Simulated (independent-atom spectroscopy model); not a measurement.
Model calculation of the angle-resolved photoelectron peak ratio of a uniform film on a substrate, with effective attenuation lengths from TPP-2M inelastic mean free paths (nominal band gaps) corrected for elastic scattering by the single-scattering albedo, Dirac-Hartree-Slater cross sections, magic-angle geometry in the dipole approximation. Angles are from the surface normal. Film Nb (8.27 g/cm³) on GaN (6.15 g/cm³), photon energy 1253.6 eV, peaks Nb 3d5/2 (film) and Ga 3p3/2 (substrate).

Attenuation lengths: 1.51 nm for the film peak in the film, 1.64 nm for the substrate peak in the film and 1.76 nm in the substrate.

Task: The model is R = R∞·[1 − exp(−d/(L_f cos θ))]/exp(−d/(L_s cos θ)), with L_f and L_s the lengths of the film and substrate peaks in the film, and R∞ = 2.674 the ratio of the two bulk signals. How thick is the film?

| emission angle (°) | film/substrate ratio |
| --- | --- |
| 0 | 9.95 |
| 10 | 10.3 |
| 20 | 11.2 |
| 30 | 13.3 |
| 40 | 17.4 |
| 45 | 20.9 |
| 50 | 26.6 |
| 55 | 36.2 |

Result: d = 2.5 nm. At normal emission 1 − exp(−d/L_f) = 0.809 and exp(−d/L_s) = 0.217, which gives R ≈ 9.95.
